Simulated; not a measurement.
SrTe:
```
CELL_PARAMETERS angstrom
      0.00000     3.35291     3.35291
      3.35291     0.00000     3.35291
      3.35291     3.35291     0.00000
ATOMIC_POSITIONS crystal
  Sr 0.00000 0.00000 0.00000
  Te 0.50000 0.50000 0.50000
```

Relaxed with r²SCAN. Special points in fractions of this cell's reciprocal vectors: Γ (0.000, 0.000, 0.000); X (0.500, 0.000, 0.500); U (0.625, 0.250, 0.625); K (0.375, 0.375, 0.750); L (0.500, 0.500, 0.500); W (0.500, 0.250, 0.750).

Question: List the band energies nearest the valence-band maximum at these points for plane-wave PAW r²SCAN with spin–orbit coupling.

Answer: In eV from the valence-band maximum; about four levels below and three above (degenerate sets whole), none deeper than 8.9 eV; points with the same levels are listed once.

```csv
k,below,above
Γ,0.00 0.00 0.00 0.00,3.26 3.26 3.49 3.49 3.49 3.49
X,-1.21 -1.21 -0.77 -0.77,1.90 1.90 4.26 4.26
U,-1.84 -1.84 -1.14 -1.14,3.01 3.01 5.25 5.25
L,-1.51 -1.51 -1.12 -1.12,4.10 4.10 5.46 5.46
W,-1.66 -1.66 -1.56 -1.56,4.10 4.10 4.19 4.19
```

Space group Fm-3m (rock salt). Symmetry was held in the r²SCAN relaxation.

Potentials: the later of the program's two PAW sets.
